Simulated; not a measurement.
Input:

SiO2:
```
SiO2
1.0
    0.00000     3.71490     3.71490
    3.71490     0.00000     3.71490
    3.71490     3.71490     0.00000
Si O
2 4
Direct
  0.75000   0.75000   0.75000
  0.50000   0.50000   0.50000
  0.62500   0.62500   0.12500
  0.62500   0.12500   0.62500
  0.62500   0.62500   0.62500
  0.12500   0.62500   0.62500
```

This is the PBEsol-relaxed structure.

### Question
All from the unnamed program at the PBEsol level (PAW), unless another level is named. Estimate the band gap.

### Answer
5.49 eV (smallest direct gap 5.49 eV).

### Question
Predict the HSE06 gap on the PBEsol cell.

### Answer
7.13 eV.

### Question
Give the conduction-band minimum.

### Answer
at Γ.

Space group Fd-3m. This is a known high-temperature phase of the composition, computed here at zero pressure and temperature. The PBEsol relaxation kept the symmetry of its start. At this level the phase is dynamically unstable (imaginary phonons).

Potentials: the later of the program's two PAW sets.
